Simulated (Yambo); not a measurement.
SnF₄ (space group I4/mmm, No. 139); a = 4.992 Å, b = 4.992 Å, c = 4.992 Å, α = 131.05°, β = 131.05°, γ = 71.73°. With the G0W0 scissor the direct gap on the mesh is 6.63 eV. Axes are Cartesian, with cell vectors (Å) (-2.07, 2.07, 4.05), (2.07, -2.07, 4.05), (2.07, 2.07, -4.05).

Does this run resolve the lowest exciton, and if so, what are its energy and binding? (Yambo, PBEsol bands; 6×6×6 mesh, 20 valence and 2 conduction bands, static screening with 90 bands and a 3 Ry block, scissor 3.34 eV, Tamm-Dancoff.)

The mesh holds a bound state, but the numbers are provisional. These are vertical excitations (zero momentum); the indirect quasiparticle gap, about 6.42 eV, is smaller than the direct one (6.63 eV on the GW mesh). The lowest state lies at 5.05 eV (dark for light along x, 2 states within 2 meV), the direct quasiparticle gap on this mesh at 6.63 eV. Its binding energy, counted from that gap, is 1.58 eV; it spreads over about 120 k points of the mesh. Convergence with the mesh was not shown. The first optically allowed state is at 5.09 eV. The scissor comes from a G0W0 run whose convergence isn't established. 

The standard potential for Sn keeps a d shell in the valence without the s and p states of that shell. In tests on such compounds this moved G0W0 gaps by up to about 0.9 eV, so absolute quasiparticle energies here are unreliable; differences between settings are what counts.

Spin-orbit coupling is included.

Geometry relaxed with PBE+D3(BJ).
